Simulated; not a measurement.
Input:

Input:
```yaml
crystal:
  lattice:
    - [-0.038840056, -7.4817512868, 0.0]
    - [-5.351904332, 0.0, 0.0]
    - [-0.2489407551, -1.1827738928, -7.4926951953]
  atoms:
    - { symbol: Y, position: [0.3885191675, 0.2649123741, 0.8657857118] }
    - { symbol: Y, position: [0.6114808325, 0.7350876259, 0.1342142882] }
    - { symbol: Y, position: [0.8927850677, 0.2141082467, 0.8426888408] }
    - { symbol: Y, position: [0.1072149323, 0.7858917533, 0.1573111592] }
    - { symbol: Sb, position: [0.8044979581, 0.2383812603, 0.3363313726] }
    - { symbol: Sb, position: [0.1955020419, 0.7616187397, 0.6636686274] }
    - { symbol: Sb, position: [0.6928125492, 0.7246294385, 0.6636429708] }
    - { symbol: Sb, position: [0.3071874508, 0.2753705615, 0.3363570292] }
    - { symbol: O, position: [0.3083149988, 0.0872381176, 0.5640094381] }
    - { symbol: O, position: [0.6916850012, 0.9127618824, 0.4359905619] }
    - { symbol: O, position: [0.4404943556, 0.6133502532, 0.6717170347] }
    - { symbol: O, position: [0.5595056444, 0.3866497468, 0.3282829653] }
    - { symbol: O, position: [0.9395545535, 0.8688483291, 0.668264103] }
    - { symbol: O, position: [0.0604454465, 0.1311516709, 0.331735897] }
    - { symbol: O, position: [0.8042164969, 0.4025090372, 0.5668363405] }
    - { symbol: O, position: [0.1957835031, 0.5974909628, 0.4331636595] }
    - { symbol: O, position: [0.8261700019, 0.0393258609, 0.1152108364] }
    - { symbol: O, position: [0.1738299981, 0.9606741391, 0.8847891636] }
    - { symbol: O, position: [0.6760375414, 0.5088482575, 0.8870223142] }
    - { symbol: O, position: [0.3239624586, 0.4911517425, 0.1129776858] }
    - { symbol: O, position: [0.1226778141, 0.4709022643, 0.8148688775] }
    - { symbol: O, position: [0.8773221859, 0.5290977357, 0.1851311225] }
    - { symbol: O, position: [0.619239402, 0.99092027, 0.8301756551] }
    - { symbol: O, position: [0.380760598, 0.00907973, 0.1698243449] }
kpoints:
  mp_grid: { grid: [4, 5, 4] }
hamiltonian:
  xc: r2scan
  pseudopotentials: { kind: paw }
scf:
  occupations: { method: gaussian, width: 0.01 }
relax:
  f_tol: 0.01
  max_steps: 60
  cell: { stress_tol: 0.015 }
output: { eigenvalues: true }
```

Output (shortened):

```
Pseudopotential: Y, paw, valence charge 11
Pseudopotential: Sb, paw, valence charge 15
Pseudopotential: O, paw, valence charge 6
Functional definition: r2SCAN
Crystal: 24 atoms, lattice volume = 300.020 Å³
Basis set: ecut = 500 eV, 7621 PW (Γ), exchange–correlation on 240×160×240 points (64 copies of the dense FFT grid, shifted against one another)
Bands: 124, of which v1, the nominal top of the filled ones, is band 100 counted from 1 (99 counted from 0)
Symmetry: 2 space group operations
Space group: P-1 (ITA 2), of the structure as read, at distance tolerance 6.7e-5 Å
k-points: 42 of 80
SCF 1 converged in 9 iterations: F = -50554.316561 eV  dr2 = 5.29e-9
relax step   1: F+E_penalty+E_count = -50554.31656098 eV  Δ(F+E_penalty+E_count) = +0.000e0 eV  max|allowed force component| = 6.691e-3 eV/Å  Δτ_max = 0.0000 Å  P = -0.027 GPa  Ω = 300.020 Å³  (9 SCF iters, dr2 threshold 1.00e-7 eV, accepted)
Crystal: 24 atoms, lattice volume = 299.956 Å³
Basis set: ecut = 500 eV, 7619 PW (Γ), exchange–correlation on 240×160×240 points (64 copies of the dense FFT grid, shifted against one another)
SCF 2 converged in 6 iterations: F = -50554.316632 eV  dr2 = 3.35e-9
relax step   2: F+E_penalty+E_count = -50554.31663215 eV  Δ(F+E_penalty+E_count) = -7.118e-5 eV  max|allowed force component| = 5.713e-3 eV/Å  Δτ_max = 0.0011 Å  P = +0.012 GPa  Ω = 299.956 Å³  energy of the carried Pulay correction = +3.615e-5 eV  (6 SCF …
Crystal: 24 atoms, lattice volume = 299.958 Å³
SCF 3 converged in 7 iterations: F = -50554.316657 eV  dr2 = 1.06e-10
relax step   3: F+E_penalty+E_count = -50554.31665667 eV  Δ(F+E_penalty+E_count) = -2.452e-5 eV  max|allowed force component| = 3.304e-3 eV/Å  Δτ_max = 0.0010 Å  P = +0.016 GPa  Ω = 299.958 Å³  energy of the carried Pulay correction = +3.567e-5 eV  (7 SCF …
Crystal: 24 atoms, lattice volume = 299.987 Å³
Basis set: ecut = 500 eV, 7625 PW (Γ), exchange–correlation on 240×160×240 points (64 copies of the dense FFT grid, shifted against one another)
SCF 4 converged in 8 iterations: F = -50554.316689 eV  dr2 = 2.34e-10
relax step   4: F+E_penalty+E_count = -50554.31668925 eV  Δ(F+E_penalty+E_count) = -3.258e-5 eV  max|allowed force component| = 4.419e-3 eV/Å  Δτ_max = 0.0039 Å  P = -0.011 GPa  Ω = 299.987 Å³  energy of the carried Pulay correction = +1.918e-5 eV  (8 SCF …
Crystal: 24 atoms, lattice volume = 299.987 Å³
SCF 5 converged in 5 iterations: F = -50554.316666 eV  dr2 = 5.53e-12
relax step   5: F+E_penalty+E_count = -50554.31666589 eV  Δ(F+E_penalty+E_count) = +2.336e-5 eV  max|allowed force component| = 4.424e-3 eV/Å  Δτ_max = 0.0000 Å  P = -0.011 GPa  Ω = 299.987 Å³  stress off target by 1.39e-2 GPa  SCF on the basis re-selected at …
SCF converged after 5 iterations
Stability not checked: this state was not tested for a lower state beside it, because too few of the mixer's solves of this state at the end of the SCF gave a …
Free energy (F): -50554.316666 eV
Harris-Foulkes:  -50554.316666 eV  (|F-HF|=1.46e-11)
Internal energy: -50554.316666 eV  (E = F + TS)
E sigma→0 (E₀):  -50554.316666 eV
Fermi energy:    10.327697 eV
--- Per-component energies (eV) ---
  E_band       = -1042.752798
  E_kinetic    = 4897.028179
  E_local      = -13621.203369  (includes V_loc(G=0)·N_el)
  E_nonlocal   = 2448.736171
  E_hartree    = 5471.744040
  E_xc         = -2365.958339
  E_vxc        = -3002.418058  (∫ρ·V_xc dr)
  E_paw        = -32379.908129  (= ΣΔE_a)
  E_vpaw       = -2891.661658  (= ΣTr[D̂ρ^β])
  E_aug_tail   = 0.016240  (compensation charges beyond the density's cutoff)
  E_vtau       = 183.261570  (kinetic-family band-sum trace: ∫τ·v_τ [+ j·A + Jᵃ·Aᵃ] dr)
  E_ewald      = -15005.668739
  E_core_change = 0.897279  (= ΣΔE_core)
  E_smearing   =  0.000000  (= −TS)
  E_closure    =  0.000000  (closes the sum)
  Σ components = -50554.316666   (vs F -50554.316666, Δ=0.00e0)
--- Forces (eV/Å), atoms counted from 1 ---
  atom   1  Y      0.00127847     0.00122382    -0.00121353
  atom   2  Y     -0.00127847    -0.00122382     0.00121353
  atom   3  Y     -0.00158292    -0.00119628    -0.00192048
  atom   4  Y      0.00158292     0.00119628     0.00192048
  atom   5  Sb    -0.00166293    -0.00145861     0.00442434
  atom   6  Sb     0.00166293     0.00145861    -0.00442434
  atom   7  Sb    -0.00095725     0.00049863    -0.00330759
  atom   8  Sb     0.00095725    -0.00049863     0.00330759
  atom   9  O      0.00017231     0.00005097     0.00016739
  atom  10  O     -0.00017231    -0.00005097    -0.00016739
  atom  11  O     -0.00108189    -0.00042441     0.00138366
  atom  12  O      0.00108189     0.00042441    -0.00138366
  atom  13  O      0.00074510    -0.00009444     0.00123151
  atom  14  O     -0.00074510     0.00009444    -0.00123151
  atom  15  O     -0.00025930     0.00013494     0.00032615
  atom  16  O      0.00025930    -0.00013494    -0.00032615
  atom  17  O      0.00036425     0.00027067    -0.00055150
  atom  18  O     -0.00036425    -0.00027067     0.00055150
  atom  19  O     -0.00051948     0.00010290     0.00040071
  atom  20  O      0.00051948    -0.00010290    -0.00040071
  atom  21  O     -0.00130639     0.00033965     0.00130709
  atom  22  O      0.00130639    -0.00033965    -0.00130709
  atom  23  O      0.00095860     0.00009090     0.00061216
  atom  24  O     -0.00095860    -0.00009090    -0.00061216
  max |Σ_I F_I| component: 0.00e0 eV/Å
--- Stress (GPa, compression-positive) ---
       -0.012596      -0.000077      -0.000625
       -0.000085      -0.013029       0.002286
       -0.000623       0.002316      -0.007559
  P = ⅓ Tr σ = -0.0111 GPa (-0.111 kbar)
--- Band table (eV; the first three rows and the last of 42) ---
  k-point 0: bands = ["-32.2244", "-32.2111", "-32.0767", "-32.0694", "-20.4112", "-20.3796", "-20.3437", "-20.3419", "-20.2885", "-20.2541", "-20.2414", "-20.2405", "-20.1233", "-20.1213", "-20.1060", "-20.1038", "-20.0856", "-20.0839", "-20.0797", …
  k-point 1: bands = ["-32.2244", "-32.2111", "-32.0767", "-32.0694", "-20.4111", "-20.3798", "-20.3435", "-20.3420", "-20.2886", "-20.2541", "-20.2418", "-20.2405", "-20.1233", "-20.1213", "-20.1059", "-20.1038", "-20.0856", "-20.0839", "-20.0797", …
  k-point 2: bands = ["-32.2244", "-32.2111", "-32.0767", "-32.0694", "-20.4110", "-20.3800", "-20.3432", "-20.3422", "-20.2887", "-20.2541", "-20.2423", "-20.2404", "-20.1233", "-20.1213", "-20.1059", "-20.1039", "-20.0856", "-20.0839", "-20.0797", …
  k-point 41: bands = ["-32.2188", "-32.2146", "-32.0776", "-32.0702", "-20.3581", "-20.3574", "-20.3401", "-20.3399", "-20.2898", "-20.2875", "-20.2648", "-20.2646", "-20.1219", "-20.1214", "-20.1037", "-20.1035", "-20.0848", "-20.0846", "-20.0805", …
--- Relaxed structure (4 steps of the walk, 4 accepted, 1 SCFs on fresh bases) ---
  F+E_penalty+E_count = -50554.31666589 eV   max|allowed force component| = 4.424e-3 eV/Å   (the final SCF, on the basis selected at the relaxed cell)
  cell:  # Å, volume = 299.9871 Å³
    - [-0.03810128745472067, -7.48192640501725, 0.0006885557876976778]
    - [-5.351071344410599, 0.0005241373500512864, 0.003899922980360455]
    - [-0.24332626110938443, -1.1821165793533692, -7.49258727053866]
  atoms:
    - { symbol: Y, position: [0.3885341161212218, 0.26530631640924707, 0.8652920835024799] }
    - { symbol: Y, position: [0.611465883878778, 0.7346936835907529, 0.13470791649752012] }
    - { symbol: Y, position: [0.8926392776090478, 0.21457074436002638, 0.8431750625669467] }
    - { symbol: Y, position: [0.10736072239095186, 0.7854292556399737, 0.15682493743305306] }
    - { symbol: Sb, position: [0.8046188766162912, 0.23810128606967104, 0.3363965584921985] }
    - { symbol: Sb, position: [0.19538112338370872, 0.7618987139303288, 0.6636034415078015] }
    - { symbol: Sb, position: [0.6927878005335981, 0.7249725679280525, 0.6636151895321197] }
    - { symbol: Sb, position: [0.3072121994664018, 0.2750274320719473, 0.3363848104678803] }
    - { symbol: O, position: [0.3082250272435127, 0.08749506400475682, 0.5641300917408054] }
    - { symbol: O, position: [0.6917749727564871, 0.9125049359952433, 0.4358699082591945] }
    - { symbol: O, position: [0.4404368399295704, 0.6135963227262109, 0.6716709338057469] }
    - { symbol: O, position: [0.5595631600704295, 0.3864036772737892, 0.32832906619425306] }
    - { symbol: O, position: [0.9395398524122166, 0.869341277389132, 0.6683900129396604] }
    - { symbol: O, position: [0.06046014758778317, 0.13065872261086786, 0.3316099870603397] }
    - { symbol: O, position: [0.8043185991901913, 0.4026853513256111, 0.5668554285534055] }
    - { symbol: O, position: [0.19568140080980845, 0.5973146486743888, 0.4331445714465944] }
    - { symbol: O, position: [0.8261119692237782, 0.03862125109203913, 0.11517075649802605] }
    - { symbol: O, position: [0.17388803077622156, 0.9613787489079608, 0.8848292435019739] }
    - { symbol: O, position: [0.6760071582250091, 0.5096070581187235, 0.8869872138272133] }
    - { symbol: O, position: [0.32399284177499094, 0.4903929418812762, 0.11301278617278662] }
    - { symbol: O, position: [0.12257198173116066, 0.4717225998866082, 0.8151584049823714] }
    - { symbol: O, position: [0.8774280182688393, 0.5282774001133916, 0.18484159501762842] }
    - { symbol: O, position: [0.6192721897542556, 0.9918539669821529, 0.8297600517833336] }
    - { symbol: O, position: [0.3807278102457443, 0.008146033017847365, 0.17023994821666635] }
```

Cost: roughly 24 core-minutes on shared cores.

The workflow started from a Materials Project entry (that database holds measured and hypothetical structures alike); the Crystallography Open Database copy checked does not list it. Entries of such low symmetry are often ordered models of mixed-site phases. Whether it is the stable phase at ambient conditions was not checked. The cell was relaxed with r²SCAN under the symmetry of its start; whether a distortion lowers the energy is not shown. The run is not spin-polarised. Scalar-relativistic: spin–orbit coupling is off unless named, which matters more the heavier the elements.

Potentials: the later of the program's two PAW sets.

The program is a plane-wave DFT code.
